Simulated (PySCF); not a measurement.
# C3 (SMILES [C]=C=[C]): values from several kinds of calculation

```json
[
 {"quantity": "dipole moment", "value": "0.00 D", "level": "HF/def2-TZVPD, PySCF", "conditions": "[1]"},
 {"quantity": "dipole moment", "value": "0.00 D", "level": "M06-2X/def2-TZVPD, PySCF", "conditions": "[2]"},
 {"quantity": "dipole moment", "value": "0.00 D", "level": "PBE/def2-TZVPD, PySCF", "conditions": "[1]"},
 {"quantity": "dipole moment", "value": "0.00 D", "level": "PBE/def2-TZVPD, PySCF", "conditions": "[2]"},
 {"quantity": "highest occupied level", "value": "-12.83 eV", "level": "HF/def2-TZVPD, PySCF", "conditions": "[1]"},
 {"quantity": "highest occupied level", "value": "-10.92 eV", "level": "M06-2X/def2-TZVPD, PySCF", "conditions": "[2]"},
 {"quantity": "highest occupied level", "value": "-7.94 eV", "level": "PBE/def2-TZVPD, PySCF", "conditions": "[1]"},
 {"quantity": "highest occupied level", "value": "-7.95 eV", "level": "PBE/def2-TZVPD, PySCF", "conditions": "[2]"},
 {"quantity": "mean static polarisability", "value": "33.9 bohr³", "level": "HF/def2-TZVPD, PySCF", "conditions": "[1]"},
 {"quantity": "mean static polarisability", "value": "33.9 bohr³", "level": "M06-2X/def2-TZVPD, PySCF", "conditions": "[2]"},
 {"quantity": "mean static polarisability", "value": "33.8 bohr³", "level": "PBE/def2-TZVPD, PySCF", "conditions": "[1]"},
 {"quantity": "mean static polarisability", "value": "34.2 bohr³", "level": "PBE/def2-TZVPD, PySCF", "conditions": "[2]"},
 {"quantity": "orbital gap", "value": "12.30 eV", "level": "HF/def2-TZVPD, PySCF", "conditions": "[1]"},
 {"quantity": "orbital gap", "value": "7.36 eV", "level": "M06-2X/def2-TZVPD, PySCF", "conditions": "[2]"},
 {"quantity": "orbital gap", "value": "2.39 eV", "level": "PBE/def2-TZVPD, PySCF", "conditions": "[2]"},
 {"quantity": "orbital gap", "value": "2.39 eV", "level": "PBE/def2-TZVPD, PySCF", "conditions": "[1]"}
]
```

[1] gas phase, geometry PBE0-D3(BJ)/def2-TZVP. [2] gas phase, geometry PBE-D3(BJ)/def2-TZVP.

Read each number with its level of theory.
